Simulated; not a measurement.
Input file for the program:

Input:
```yaml
crystal:
  lattice:
    - [0.0, 2.8487363462, 2.8487363462]
    - [2.8487363462, 0.0, 2.8487363462]
    - [2.8487363462, 2.8487363462, 0.0]
  atoms:
    - { symbol: S, position: [0.75, 0.75, 0.75] }
    - { symbol: Mg, position: [0.0, 0.0, 0.0] }
kpoints:
  mp_grid: { grid: [8, 8, 8] }
hamiltonian:
  xc: pbe
  pseudopotentials: { kind: paw }
scf:
  occupations: { method: fixed }
elastic: { mode: relaxed_ion, stencil: two_point, amplitude: 0.005, f_tol: 0.0005 }
output: { polarization: {} }
```

Output (shortened):

```
Pseudopotential: S, paw, valence charge 6
Pseudopotential: Mg, paw, valence charge 10
Functional definition: PBE
Crystal: 2 atoms, lattice volume = 46.237 Å³
Basis set: ecut = 420 eV, 893 PW (Γ), exchange–correlation on 54×54×54 points (8 copies of the dense FFT grid, shifted against one another)
Bands: 12, of which v1, the nominal top of the filled ones, is band 8 counted from 1 (7 counted from 0)
Symmetry: 24 space group operations
Space group: F-43m (ITA 216), of the structure as read, at distance tolerance 3.6e-5 Å
k-points: 29 of 512 (time reversal used)
SCF 1 converged in 10 iterations: F = -2828.720788 eV  dr2 = 9.84e-16
Crystal: 2 atoms, lattice volume = 46.006 Å³
Symmetry: 8 space group operations
k-points: 59 of 512 (time reversal used)
SCF 2 converged in 8 iterations: F = -2828.720536 eV  dr2 = 1.95e-14
Crystal: 2 atoms, lattice volume = 46.468 Å³
Basis set: ecut = 420 eV, 909 PW (Γ), exchange–correlation on 54×54×54 points (8 copies of the dense FFT grid, shifted against one another)
SCF 3 converged in 8 iterations: F = -2828.720536 eV  dr2 = 1.68e-14
Crystal: 2 atoms, lattice volume = 46.236 Å³
Symmetry: 4 space group operations
k-points: 95 of 512 (time reversal used)
SCF 4 converged in 9 iterations: F = -2828.720608 eV  dr2 = 4.78e-14
relax step   1: F+E_penalty+E_count = -2828.72060786 eV  Δ(F+E_penalty+E_count) = +0.000e0 eV  max|allowed force component| = 2.775e-2 eV/Å  Δτ_max = 0.0000 Å  (9 SCF iters, accepted)
Crystal: 2 atoms, lattice volume = 46.236 Å³
SCF 5 converged in 7 iterations: F = -2828.720661 eV  dr2 = 5.02e-14
relax step   2: F+E_penalty+E_count = -2828.72066131 eV  Δ(F+E_penalty+E_count) = -5.345e-5 eV  max|allowed force component| = 1.430e-2 eV/Å  Δτ_max = 0.0013 Å  (7 SCF iters, accepted)
Crystal: 2 atoms, lattice volume = 46.236 Å³
SCF 6 converged in 7 iterations: F = -2828.720681 eV  dr2 = 4.97e-14
relax step   3: F+E_penalty+E_count = -2828.72068063 eV  Δ(F+E_penalty+E_count) = -1.932e-5 eV  max|allowed force component| = 1.167e-6 eV/Å  Δτ_max = 0.0014 Å  (7 SCF iters, accepted)
Crystal: 2 atoms, lattice volume = 46.236 Å³
SCF 7 converged in 10 iterations: F = -2828.720681 eV  dr2 = 2.81e-17
Crystal: 2 atoms, lattice volume = 46.236 Å³
SCF 8 converged in 9 iterations: F = -2828.720608 eV  dr2 = 4.85e-14
relax step   1: F+E_penalty+E_count = -2828.72060786 eV  Δ(F+E_penalty+E_count) = +0.000e0 eV  max|allowed force component| = 2.775e-2 eV/Å  Δτ_max = 0.0000 Å  (9 SCF iters, accepted)
Crystal: 2 atoms, lattice volume = 46.236 Å³
SCF 9 converged in 7 iterations: F = -2828.720661 eV  dr2 = 5.09e-14
relax step   2: F+E_penalty+E_count = -2828.72066131 eV  Δ(F+E_penalty+E_count) = -5.345e-5 eV  max|allowed force component| = 1.430e-2 eV/Å  Δτ_max = 0.0013 Å  (7 SCF iters, accepted)
Crystal: 2 atoms, lattice volume = 46.236 Å³
SCF 10 converged in 7 iterations: F = -2828.720681 eV  dr2 = 4.97e-14
relax step   3: F+E_penalty+E_count = -2828.72068063 eV  Δ(F+E_penalty+E_count) = -1.932e-5 eV  max|allowed force component| = 1.168e-6 eV/Å  Δτ_max = 0.0014 Å  (7 SCF iters, accepted)
Crystal: 2 atoms, lattice volume = 46.236 Å³
SCF 11 converged in 10 iterations: F = -2828.720681 eV  dr2 = 2.83e-17
SCF converged after 10 iterations
Free energy (F): -2828.720788 eV
Harris-Foulkes:  -2828.720788 eV  (|F-HF|=0.00e0)
Internal energy: -2828.720788 eV  (E = F + TS)
E sigma→0 (E₀):  -2828.720788 eV
Fermi energy:    2.976933 eV
--- Per-component energies (eV) ---
  E_band       = -372.580342
  E_kinetic    = 183.696750
  E_local      = -1892.441739  (includes V_loc(G=0)·N_el)
  E_nonlocal   = 123.562046
  E_hartree    = 685.746054
  E_xc         = -126.913046
  E_vxc        = -125.854948  (∫ρ·V_xc dr)
  E_paw        = -892.802292  (= ΣΔE_a)
  E_vpaw       = -33.034557  (= ΣTr[D̂ρ^β])
  E_aug_tail   = -0.000001  (compensation charges beyond the density's cutoff)
  E_ewald      = -909.568560
  E_smearing   =  0.000000  (= −TS)
  E_closure    = 0.000000  (closes the sum)
  Σ components = -2828.720788   (vs F -2828.720788, Δ=0.00e0)
--- Forces (eV/Å), atoms counted from 1 ---
  atom   1  S      0.00000000     0.00000000     0.00000000
  atom   2  Mg     0.00000000     0.00000000     0.00000000
  max |Σ_I F_I| component: 1.48e-16 eV/Å
--- Stress (GPa, compression-positive) ---
        0.000103       0.000000       0.000000
        0.000000       0.000103       0.000000
        0.000000       0.000000       0.000103
  P = ⅓ Tr σ = 0.0001 GPa (0.001 kbar)
--- Band table (eV; the first three rows and the last of 29) ---
  k-point 0: bands = ["-70.8515", "-37.6058", "-37.6058", "-37.6058", "-8.2285", "2.9769", "2.9769", "2.9769", "6.3500", "10.8634", "10.8634", "10.8634"]
  k-point 1: bands = ["-70.8515", "-37.6061", "-37.6058", "-37.6058", "-8.1437", "2.3089", "2.9251", "2.9251", "7.0044", "10.6701", "11.0367", "11.0367"]
  k-point 2: bands = ["-70.8515", "-37.6069", "-37.6059", "-37.6059", "-7.9250", "1.1634", "2.8080", "2.8080", "7.8638", "10.6835", "11.0797", "11.0797"]
  k-point 28: bands = ["-70.8514", "-37.6076", "-37.6071", "-37.6066", "-7.3513", "0.7220", "1.1998", "1.6931", "8.4964", "10.7693", "11.1285", "11.4370"]
--- Elastic constants: 2 strain directions × 2 members + reference (group order 24) ---
  dense FFT box of the reference and of every strained cell: 27×27×27
  strains applied: 11, 23; error gains: componentwise 1.00 (the most a stress slope's error grows in a printed constant), spectral 1.73 (1 for all six strains …
  C = ∂σ_k/∂η_j (tension-positive GPa; Voigt order 11 22 33 23 13 12):
        69.639     48.012     48.012      0.000      0.000      0.000
        48.012     69.639     48.012      0.000      0.000      0.000
        48.012     48.012     69.639      0.000      0.000      0.000
         0.000      0.000      0.000     29.624      0.000      0.000
         0.000      0.000      0.000      0.000     29.624      0.000
         0.000      0.000      0.000      0.000      0.000     29.624
  reference stress σ⁰ (GPa):      0.000      0.000      0.000      0.000      0.000      0.000
  moduli (Voigt/Reuss/Hill, GPa): K = 55.22/55.22/55.22   G = 22.10/17.47/19.78   E = 53.02   ν = 0.340
  mechanically stable: yes (min eigenvalue of sym C = 21.63 GPa)
  e, the proper piezoelectric tensor (elastic.mode: relaxed_ion; C/m²; rows x y z; Voigt order 11 22 33 23 13 12):
       0.00000    0.00000    0.00000   -0.26524    0.00000    0.00000
       0.00000    0.00000    0.00000    0.00000   -0.26524    0.00000
       0.00000    0.00000    0.00000    0.00000    0.00000   -0.26524
  ±, each entry's uncertainty from the finite density of the strings (C/m²), an estimate: the size of the correction for it that the entry includes:
       0.00000    0.00000    0.00000    0.00183    0.00000    0.00000
       0.00000    0.00000    0.00000    0.00000    0.00183    0.00000
       0.00000    0.00000    0.00000    0.00000    0.00000    0.00183
  strain η (Voigt 11):  stress-route row diagonal C_11 = 69.64 GPa, energy-path curvature d²(F+E_count+ΔE)/dδ²/Ω₀ = 69.64 GPa
         δ    σ_11 (GPa)             F (eV)   n_scf  n_hpsi   n_pw
    -5.000e-3      -0.3491       -2828.7205359       8   15476    930   relax 0 steps, max|allowed force component| 6.94e-17 eV/Å
     5.000e-3       0.3473       -2828.7205362       8   14930    934   relax 0 steps, max|allowed force component| 6.94e-17 eV/Å
  strain η (Voigt 23):  stress-route row diagonal C_44 = 29.62 GPa, energy-path curvature d²(F+E_count+ΔE)/dδ²/Ω₀ = 29.62 GPa
         δ    σ_23 (GPa)             F (eV)   n_scf  n_hpsi   n_pw
    -5.000e-3      -0.1481       -2828.7206806      10   25920    934   relax 3 steps, max|allowed force component| 1.17e-6 eV/Å
     5.000e-3       0.1481       -2828.7206806      10   25935    934   relax 3 steps, max|allowed force component| 1.17e-6 eV/Å
--- Formal polarisation (Berry phase): one branch of a lattice of values; only differences between neighbouring runs are physical ---
  axis  mesh            electronic          ionic      p = total  spread (rad)  least overlap  resolved gap  δp at fixed H ≤   (phases in cycles; p mod 2 …
  b1    8×8×8           0.00000000     4.50000000     4.50000000      0.018049         0.9226        3.3730           2.9e-6
  b2    8×8×8           0.00000000     4.50000000     4.50000000      0.018049         0.9226        3.3730           2.9e-6
  b3    8×8×8           0.00000000     4.50000000     4.50000000      0.018049         0.9226        3.3730           2.9e-6
  quantum along a1:   0.17426513 e/Å² =   279.203513 µC/cm²
  quantum along a2:   0.17426513 e/Å² =   279.203513 µC/cm²
  quantum along a3:   0.17426513 e/Å² =   279.203513 µC/cm²
  P = (  0.55450824,   0.55450824,   0.55450824) e/Å² = (  888.420138,   888.420138,   888.420138) µC/cm²  (mod the quanta)
```

Cost: around 40 core-seconds (rough) on shared cores.

The cell is a constructed one: a structure type filled with these elements; the Crystallography Open Database copy checked does not list it. COD files the formula under space group No. 225, so this cell is another polymorph or a model. Whether it is the stable phase at ambient conditions was not checked. The PBE relaxation kept the symmetry of its start; phonons on a q-mesh show no instability.

Potentials: the later of the program's two PAW sets.

The program is a plane-wave DFT code.
